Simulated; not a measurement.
# Property card for SiOs

SiOs:
```xyz
2
Lattice="2.9354 0.0000 0.0000 0.0000 2.9354 0.0000 0.0000 0.0000 2.9354" Properties=species:S:1:pos:R:3 pbc="T T T"
Si     1.4677     1.4677     1.4677
Os     0.0000     0.0000     0.0000
```

Space group Pm-3m (No. 221), CsCl type; conventional cell a = b = c = 2.9354 Å, α = β = γ = 90.00°.

Method: r²SCAN (plane waves, PAW). The cell and atoms are relaxed at this level. Other levels are named where they apply.

Cell and energy:

```
Quantity                                                       Value
-----------------------------------------------------  -------------
Volume per atom                                             12.65 Å³
Density                                                  14.33 g/cm³
Formation energy from the elements (no fitted shifts)  -0.35 eV/atom
```

Electronic structure:

```
Property                                                                     Value
------------------------------------  --------------------------------------------
Electronic character                                             metallic (no gap)
Density of states at the Fermi level  0.11 states/eV per atom (mean over ±0.08 eV)
Gap with spin–orbit coupling                                       none (metallic)
```

Mechanics:

```
Quantity                                                                       Value
--------------------------------------------  --------------------------------------
Bulk modulus (Birch–Murnaghan fit)                                           316 GPa
Pressure derivative B′                                                           4.8
Elastic constants (relaxed ions, GPa)                C11 = 627, C12 = 163, C44 = 103
Mechanical stability                          stable (all eigenvalues of C positive)
Hill bulk and shear moduli                                           317 and 144 GPa
Young's modulus                                                              374 GPa
Poisson's ratio                                                                 0.30
Debye temperature from the elastic constants                                   452 K
```

Phonons:

```
Property                                        Value
-----------------------------  ----------------------
Highest zone-centre frequency                242 cm⁻¹
Zone-centre stability          no imaginary mode at Γ
```

Charges:

```
Property                      Value
-------------  --------------------
Bader charges  Si +1.08, Os -1.08 e
```

The workflow started from a Materials Project entry (that database holds measured and hypothetical structures alike); the Crystallography Open Database copy checked does not list it. COD files the formula under space group No. 198. Whether it is the stable phase at ambient conditions was not checked. Symmetry was held in the r²SCAN relaxation. No spin polarisation was allowed. As this level gives no gap, shear constants depend on the k-mesh and smearing (Fermi–Dirac, 0.1 eV here). As this level gives no gap, phonon frequencies hold no LO–TO term and depend on the k-mesh and smearing (Fermi–Dirac, 0.1 eV here). The references are the lowest solids computed at this level, not always the standard phases. Spin–orbit coupling is left out wherever it is not named.

Potentials: the later of the program's two PAW sets.
